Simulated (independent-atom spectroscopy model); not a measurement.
**Angle-resolved photoemission from 2.9 nm PbS on Al₂O₃**

Model calculation of the angle-resolved photoelectron peak ratio of a uniform film on a substrate, with effective attenuation lengths from TPP-2M inelastic mean free paths (nominal band gaps) corrected for elastic scattering by the single-scattering albedo, Dirac-Hartree-Slater cross sections, magic-angle geometry in the dipole approximation. Angles are from the surface normal. Film PbS (6.73 g/cm³) on Al₂O₃ (3.95 g/cm³), photon energy 5414.7 eV, peaks Pb 3d5/2 (film) and Al 1s (substrate).

Attenuation lengths: 4.44 nm for the film peak in the film, 5.65 nm for the substrate peak in the film and 6.94 nm in the substrate.

The ratio is R = R∞·[1 − exp(−d/(L_f cos θ))]/exp(−d/(L_s cos θ)), with L_f and L_s the first two lengths and R∞ = 1.913 the ratio of the bulk signals, which holds the third.

```tsv
emission angle (°)	film/substrate ratio
0	1.53
10	1.56
20	1.65
30	1.83
40	2.14
45	2.38
50	2.71
55	3.18
```
